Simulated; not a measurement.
Relaxed-ion elastic tensor of PtW (L1₀ or tetragonal B2, P4/mmm) in GPa (Voigt order), DFT-PBEsol with PAW potentials; density 20.84 g/cm³, 15.10 Å³ per atom.

```
 648  95.0   226   0.0   0.0   0.0
95.0   648   226   0.0   0.0   0.0
 226   226   520   0.0   0.0   0.0
 0.0   0.0   0.0   207   0.0   0.0
 0.0   0.0   0.0   0.0   207   0.0
 0.0   0.0   0.0   0.0   0.0  69.7
```

**Question.** Is the crystal mechanically stable?

**Answer.** Yes: the smallest eigenvalue of C is 69.7 GPa.

**Question.** Work out the Voigt, Reuss and Hill averages.

**Answer.** K_V = 323, K_R = 323, K_H = 323; G_V = 181, G_R = 145, G_H = 163 GPa.

**Question.** Give Young's modulus, Poisson's ratio, Pugh's ratio and the universal anisotropy index.

**Answer.** E = 9KG/(3K + G) = 419 GPa; ν = 0.28; K/G = 1.98 (ductile by the Pugh limit of 1.75); A_U = 5G_V/G_R + K_V/K_R − 6 = 1.25.

**Question.** Estimate the sound speeds and the Debye temperature.

**Answer.** v_l = √((K + 4G/3)/ρ) = 5090 m/s, v_t = √(G/ρ) = 2800 m/s, mean 3120 m/s; Θ = (h/k)(3n/4πV)^(1/3) v_m = 376 K.

**Question.** Solve the Christoffel equation for the three sound speeds along x, y, z.

**Answer.** Eigenvalues of C_ijkl n_j n_l equal ρv². In km/s, slowest first: x 1.83, 3.15, 5.58; y 1.83, 3.15, 5.58; z 3.15, 3.15, 4.99.

**Question.** How much does each axis shrink under pressure?

**Answer.** Linear compressibilities β_i = Σ_j S_ij (j = 1 to 3): x 1.0, y 1.0, z 1.0 per TPa.

The start of the workflow was typed in or built on a structure type; neither database checked (COD, Materials Project) lists it. Its standing as an ambient phase is unchecked. The cell was relaxed with PBEsol under the symmetry of its start; of distortions, only those at the zone centre were tested. The run is not spin-polarised. As this level gives no gap, shear constants depend on the k-mesh and smearing (Fermi–Dirac, 0.1 eV here). On the denser mesh and wider smearing of the elastic run this cell carries a stress of 0.3 GPa. Scalar-relativistic: spin–orbit coupling is off unless named, which matters more the heavier the elements.

Potentials: the earlier of the program's two PAW sets. The files were generated under PBE; for other functionals the program regenerates the frozen cores, and for LDA and PBEsol the local potential too.
